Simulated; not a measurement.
SnC2:
```
SnC2
1.0
    4.99061     0.00000     0.00000
    0.00000     4.99061     0.00000
    0.00000     0.00000    29.00000
Sn C
2 4
Direct
  0.00000   0.00000   0.50000
  0.50000   0.50000   0.50000
  0.09440   0.59440   0.52369
  0.90560   0.40560   0.52369
  0.59440   0.90560   0.47631
  0.40560   0.09440   0.47631
```
The layer is periodic in x and y and isolated along z.

Relaxed with r²SCAN+D4.

Q: All from r²SCAN+D4 in a plane-wave PAW code, unless another level is named. Give the HSE06 ionisation potential.

A: 4.37 eV.

Q: Predict the band gap.

A: 0.92 eV (indirect).

Q: What about the electron effective mass, in the valley on the M–Γ line, 48 % of the way from M?

A: 0.65 mₑ.

Space group P-42_1m (buckled pentagonal (penta-graphene)-type). The layer was typed in or built on a layer type; whether it exists free-standing was not checked. The cell was relaxed with r²SCAN+D4 under the symmetry of its start; whether a distortion lowers the energy is not shown. Scalar-relativistic: spin–orbit coupling is off unless named, which matters more the heavier the elements.

Potentials: the later of the program's two PAW sets.
